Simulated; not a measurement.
A starting guess for VSi:

```
CELL_PARAMETERS angstrom
      5.11011     0.00000     0.00000
     -2.55506     4.42549     0.00000
      0.00000     0.00000     4.12342
ATOMIC_POSITIONS crystal
  V  0.50000 0.00000 0.00000
  V  0.50000 0.50000 0.00000
  V  0.00000 0.50000 0.00000
  Si 0.00000 0.00000 0.00000
  Si 0.33333 0.66667 0.50000
  Si 0.66667 0.33333 0.50000
```
Starting moments (μB, in the order of the atoms V V V Si Si Si): 2.0 2.0 2.0 0.0 0.0 0.0.

Question: What pressure does plane-wave PAW PBE find here?

Answer: 0.8 GPa.

Question: Cell and atoms are relaxed under the start's symmetry. What changes?

Answer: The volume grows by 0.6 % and the energy changes by -1 meV/atom; space group P6/mmm. Structure at the end of this first relaxation, on a coarse k-mesh:
```
CELL_PARAMETERS angstrom
      5.10716     0.00000     0.00000
     -2.55358     4.42293     0.00000
      0.00000     0.00000     4.15108
ATOMIC_POSITIONS crystal
  V  0.50000 0.00000 0.00000
  V  0.50000 0.50000 0.00000
  V  0.00000 0.50000 0.00000
  Si 0.00000 0.00000 0.00000
  Si 0.33333 0.66667 0.50000
  Si 0.66667 0.33333 0.50000
```

The cell is a constructed one: a structure type filled with these elements; neither database checked (COD, Materials Project) lists it. Its standing as an ambient phase is unchecked. The PBE relaxation kept the symmetry of its start; its stability against distortions is not shown here. The workflow began spin-polarised and lost its moments.

Potentials: the later of the program's two PAW sets.
